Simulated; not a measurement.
Geometry optimisation: input, command and trajectory.

```yaml
crystal:
  lattice:
    - [0.0, 3.4074319377, 3.4074319377]
    - [3.4074319377, 0.0, 3.4074319377]
    - [3.4074319377, 3.4074319377, 0.0]
  atoms:
    - { symbol: Bi, position: [0.0, 0.0, 0.0] }
    - { symbol: Rh, position: [0.5, 0.5, 0.5] }
    - { symbol: Rh, position: [0.25, 0.25, 0.25] }
    - { symbol: Rh, position: [0.75, 0.75, 0.75] }
basis:
  ecutwfc: 420
kpoints:
  mp_grid: { grid: [4, 4, 4] }
hamiltonian:
  xc: pbe
scf:
  occupations: { method: gaussian, width: 0.1 }
  lower_state_search: "off"
output:
  forces: true
  stress: true
  eigenvalues: true
relax:
  adjacent_minimum: "off"
  f_tol: 0.04
  max_steps: 70
  cell: { stress_tol: 0.4 }
```

```bash
dft run input.yaml --threads 1 --pin off --max-ram 2560MiB --backend cpu --events-out ev --progress --plain --runs-dir out
```

Method: DFT PBE, scalar-relativistic, plane waves, PAW.

Of 5 frames 5 are shown, positions in Å and forces in eV/Å; the SCF threshold varies from step to step. Steps run on the plane waves of an earlier cell, with a Pulay correction in the pressure. The basis is chosen afresh for the last frame, the zero of the energies, and at times for earlier ones too; energy and pressure step there, also at an unchanged geometry.

```xyz
4
Lattice="0.0000 3.4074 3.4074 3.4074 0.0000 3.4074 3.4074 3.4074 0.0000" Properties=species:S:1:pos:R:3:forces:R:3 pbc="T T T" step=1 free_energy_over_end_meV_per_atom=229.79 pressure_GPa=-19.12
Bi    0.0000    0.0000    0.0000    0.0000    0.0000    0.0000
Rh    3.4074    3.4074    3.4074    0.0000    0.0000    0.0000
Rh    1.7037    1.7037    1.7037    0.0000    0.0000    0.0000
Rh    5.1111    5.1111    5.1111    0.0000    0.0000    0.0000
4
Lattice="0.0000 3.2413 3.2413 3.2413 0.0000 3.2413 3.2413 3.2413 0.0000" Properties=species:S:1:pos:R:3:forces:R:3 pbc="T T T" step=2 free_energy_over_end_meV_per_atom=4.76 pressure_GPa=-4.25
Bi    0.0000    0.0000    0.0000    0.0000    0.0000    0.0000
Rh    3.2413    3.2413    3.2413    0.0000    0.0000    0.0000
Rh    1.6207    1.6207    1.6207    0.0000    0.0000    0.0000
Rh    4.8620    4.8620    4.8620    0.0000    0.0000    0.0000
4
Lattice="0.0000 3.1994 3.1994 3.1994 0.0000 3.1994 3.1994 3.1994 0.0000" Properties=species:S:1:pos:R:3:forces:R:3 pbc="T T T" step=3 free_energy_over_end_meV_per_atom=-0.13 pressure_GPa=2.26
Bi    0.0000    0.0000    0.0000    0.0000    0.0000    0.0000
Rh    3.1994    3.1994    3.1994    0.0000    0.0000    0.0000
Rh    1.5997    1.5997    1.5997    0.0000    0.0000    0.0000
Rh    4.7991    4.7991    4.7991    0.0000    0.0000    0.0000
4
Lattice="0.0000 3.2132 3.2132 3.2132 0.0000 3.2132 3.2132 3.2132 0.0000" Properties=species:S:1:pos:R:3:forces:R:3 pbc="T T T" step=4 free_energy_over_end_meV_per_atom=-1.49 pressure_GPa=-0.03
Bi    0.0000    0.0000    0.0000    0.0000    0.0000    0.0000
Rh    3.2132    3.2132    3.2132    0.0000    0.0000    0.0000
Rh    1.6066    1.6066    1.6066    0.0000    0.0000    0.0000
Rh    4.8197    4.8197    4.8197    0.0000    0.0000    0.0000
4
Lattice="0.0000 3.2132 3.2132 3.2132 0.0000 3.2132 3.2132 3.2132 0.0000" Properties=species:S:1:pos:R:3:forces:R:3 pbc="T T T" step=5 free_energy_over_end_meV_per_atom=0.00 pressure_GPa=-0.03
Bi    0.0000    0.0000    0.0000    0.0000    0.0000    0.0000
Rh    3.2132    3.2132    3.2132    0.0000    0.0000    0.0000
Rh    1.6066    1.6066    1.6066    0.0000    0.0000    0.0000
Rh    4.8197    4.8197    4.8197    0.0000    0.0000    0.0000
```

The start puts this composition into another compound's structure type, which needn't suit it. At the end the space group is Fm-3m (tolerance 0.05 Å).

Time: 14 s on 1 thread of AMD EPYC 7R43 64-Core Processor (Zen 3) (shared host), peak memory 0.41 GiB.

The k mesh is coarse. Spin–orbit coupling is left out, which can shift energies with elements as heavy as these.